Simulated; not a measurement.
Given:

ZnF₂:
```
ZnF2
1.0
    4.71717     0.00000     0.00000
    0.00000     4.71717     0.00000
    0.00000     0.00000     3.12864
Zn F
2 4
Direct
  0.00000   0.00000   0.00000
  0.50000   0.50000   0.50000
  0.30384   0.30384   0.00000
  0.19616   0.80384   0.50000
  0.69616   0.69616   0.00000
  0.80384   0.19616   0.50000
```

This is the PBEsol-relaxed structure.

Question: All from plane-wave PAW PBEsol, unless another level is named. Predict the hole effective mass.

Answer: 2.0, 4.0, 4.0 mₑ (principal values).

Question: Next, the HSE06 gap on the PBEsol cell?

Answer: 6.15 eV.

Question: Predict the electron effective mass.

Answer: 0.40, 0.44, 0.44 mₑ (principal values).

Question: Predict the band gap.

Answer: 3.45 eV (direct).

Question: Next, the weight of the valence-edge state by species (Voronoi cells)?

Answer: Zn 51 %, F 49 %.

Question: What about the valence-band maximum?

Answer: at Γ.

Space group P4_2/mnm (rutile). Symmetry was held in the PBEsol relaxation.

Potentials: the later of the program's two PAW sets.
